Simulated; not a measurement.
The following input was run with an electronic-structure code.

```yaml
crystal:
  lattice:
    - [2.789803796, 0.0, 0.0]
    - [-1.394901898, 2.4160409589, 0.0]
    - [0.0, 0.0, 11.5633843268]
  atoms:
    - { symbol: Cr, position: [0.6666666667, 0.3333333333, 0.91038], spin: 0.37 }
    - { symbol: Cr, position: [0.3333333333, 0.6666666667, 0.08962], spin: 0.37 }
    - { symbol: Cr, position: [0.3333333333, 0.6666666667, 0.41038], spin: 0.37 }
    - { symbol: Cr, position: [0.6666666667, 0.3333333333, 0.58962], spin: 0.37 }
    - { symbol: Si, position: [0.6666666667, 0.3333333333, 0.25] }
    - { symbol: Si, position: [0.3333333333, 0.6666666667, 0.75] }
    - { symbol: C, position: [0.0, 0.0, 0.0] }
    - { symbol: C, position: [0.0, 0.0, 0.5] }
basis:
  ecutwfc: 420
kpoints:
  mp_grid: { grid: [12, 12, 4] }
hamiltonian:
  xc: pbesol
scf:
  occupations: { method: gaussian, width: 0.1 }
output:
  forces: true
  stress: true
  eigenvalues: true
  populations: true
magnetization:
  spin_polarized: true
```

Run as
```bash
dft run input.yaml --threads 1 --pin off --max-ram 2560MiB --backend cpu --events-out ev --progress --plain --runs-dir out
```

Theory: DFT PBEsol, scalar-relativistic, plane waves, PAW.

Part of what the program printed, abridged (final results; tables in files aren't shown):

```
SCF 2 converged in 23 iterations: F = -15134.829965 eV  dr2 = 3.42e-11
WARN: the starting moments were not kept: the SCF closed with an absolute magnetisation of 2.2e-4 μB, where they sum to 1.48 μB in size (4 sites). That is at most 0.1 of that sum. Measured as dr2_m measures the in/out step, that magnetisation stands 1.2e-8 eV from none, at or under the dr2_threshold of 1.0e-7 eV: it is no larger than a step whose dr2_m would equal this threshold. The system may hold no moment; this SCF shows only that its start led to no more than that. To try another start: raise the starting moments (crystal.atoms[].spin, magnetization.per_species, magnetization.initial_magnetization, or on a non-collinear deck that types none of these the spinor_matrix: blocks that start  ...
SCF converged after 13 iterations
Magnetization: -0.0002 μB (35.9999 up, 36.0001 down)
Absolute magnetization: 0.0002 μB (∫|ρ↑−ρ↓|, with the PAW one-centre terms)
Spin contamination: 0.0000 ħ² per cell (⟨S²⟩ above its minimum at these occupations)
Per-site moments (μB) at R_I (Å): [(-4.08999951e-5, 0.79005052), (-4.08999951e-5, 0.79005052), (-4.08999951e-5, 0.79005052), (-4.08999951e-5, 0.79005052), (-2.98106071e-6, 1.01324286), (-2.98106071e-6, 1.01324286), (5.29967114e-7, 0.79005052), (5.29967114e-7, 0.79005052)]
Free energy (F): -15134.829965 eV
Harris-Foulkes:  -15134.829965 eV  (|F-HF|=1.67e-8)
Internal energy: -15134.794187 eV  (E = F + TS)
E sigma→0 (E₀):  -15134.812076 eV
Entropy (-TS):   -0.035778 eV (-4.472 meV/atom)
Fermi energy:    17.827782 eV
--- Per-component energies (eV) ---
  E_band       = -528.459329
  E_kinetic    = 1663.714598
  E_local      = -7131.079631  (includes V_loc(G=0)·N_el)
  E_nonlocal   = 430.673991
  E_hartree    = 3215.179161
  E_xc         = -773.780674
  E_vxc        = -941.933434  (∫ρ·V_xc dr)
  E_paw        = -5860.801082  (= ΣΔE_a)
  E_vpaw       = -980.208535  (= ΣTr[D̂ρ^β])
  E_aug_tail   = 0.001361  (compensation charges beyond the density's cutoff)
  E_ewald      = -6679.447231
  E_core_change = 0.745320  (= ΣΔE_core)
  E_smearing   = -0.035778  (= −TS)
--- Forces (eV/Å), atoms counted from 1 ---
  atom   1  Cr     0.00000000     0.00000000    -0.54588022
  atom   2  Cr     0.00000000     0.00000000     0.54588022
  atom   3  Cr     0.00000000     0.00000000    -0.54588022
  atom   4  Cr     0.00000000     0.00000000     0.54588022
  atom   5  Si     0.00000000     0.00000000     0.00000000
  atom   6  Si     0.00000000     0.00000000     0.00000000
  atom   7  C      0.00000000     0.00000000     0.00000000
  atom   8  C      0.00000000     0.00000000     0.00000000
--- Stress (GPa, compression-positive) ---
       15.052238       0.000000       0.000000
        0.000000      15.052238       0.000000
        0.000000       0.000000      18.906108
  P = ⅓ Tr σ = 16.3369 GPa (163.369 kbar)
--- Band table (eV; the first three rows and the last of 114) ---
  k-point 0 ↑: bands = ["-53.9108", "-53.9105", "-53.8342", "-53.8339", "-25.5932", "-25.5852", "-25.2791", "-25.2791", "-25.2788", "-25.2788", "-25.2253", "-25.2253", "-25.2251", "-25.2251", "-25.2041", "-25.1956", "3.4723", "3.9715", "5.3346", "6.4986", "9.5449", "10.9546", "13.2488", "13.2488", "13.2697", "13.2697", "13.6522", "14.8753", "16.0404", "16.3509", "16.3509", "16.4077", "16.4077", "16.5257", "17.2000", "17.2000", "17.3517", "17.3517", "18.2079", "18.2079", "18.3645", "18.3645", "20.7864", "21.1873", "23.1214"]
  k-point 1 ↑: bands = ["-53.9108", "-53.9106", "-53.8341", "-53.8339", "-25.5920", "-25.5864", "-25.2790", "-25.2790", "-25.2789", "-25.2789", "-25.2253", "-25.2253", "-25.2251", "-25.2251", "-25.2029", "-25.1968", "3.5254", "3.8663", "5.5165", "6.3188", "9.7552", "10.7312", "13.2517", "13.2517", "13.2666", "13.2666", "13.8474", "14.6850", "16.1480", "16.3589", "16.3589", "16.3991", "16.3991", "16.4761", "17.2202", "17.2202", "17.3271", "17.3271", "18.2331", "18.2331", "18.3434", "18.3434", "20.8371", "21.1184", "23.1780"]
  k-point 2 ↑: bands = ["-53.9107", "-53.9107", "-53.8340", "-53.8340", "-25.5892", "-25.5892", "-25.2790", "-25.2790", "-25.2790", "-25.2790", "-25.2252", "-25.2252", "-25.2252", "-25.2252", "-25.1998", "-25.1998", "3.6732", "3.6732", "5.9170", "5.9170", "10.2378", "10.2378", "13.2590", "13.2590", "13.2590", "13.2590", "14.2703", "14.2703", "16.3365", "16.3365", "16.3787", "16.3787", "16.3787", "16.3787", "17.2715", "17.2715", "17.2715", "17.2715", "18.2903", "18.2903", "18.2903", "18.2903", "20.9690", "20.9690", "23.3216"]
  k-point 56 ↓: bands = ["-53.8185", "-53.8185", "-53.8183", "-53.8183", "-25.5821", "-25.5821", "-25.5518", "-25.5518", "-25.5513", "-25.5513", "-25.4270", "-25.4270", "-25.2616", "-25.2616", "-25.2576", "-25.2576", "6.3074", "6.3074", "11.3861", "11.3861", "11.4019", "11.4019", "11.7730", "11.7730", "12.3260", "12.3260", "13.4893", "13.4893", "13.5972", "13.5972", "14.3114", "14.3114", "15.9836", "15.9836", "17.6358", "17.6358", "18.2894", "18.2894", "18.7814", "18.7814", "19.0437", "19.0437", "19.4472", "19.4472", "21.0830"]
--- Löwdin populations: 8 sites ---
  site symbol q [e]    m [muB]
     0     Cr     13.6481    -0.0001
     1     Cr     13.6481    -0.0001
     2     Cr     13.6481    -0.0001
     3     Cr     13.6481    -0.0001
     4     Si      3.9752     0.0000
     5     Si      3.9752     0.0000
     6      C      4.5274     0.0000
     7      C      4.5274     0.0000
  spilling = 0.005588 (of n_electrons = 72.000000)
```

The run converged.

Time: 110 s on 1 thread of Intel(R) Xeon(R) Platinum 8375C CPU @ 2.90GHz (Ice Lake) (shared host), peak memory 0.71 GiB.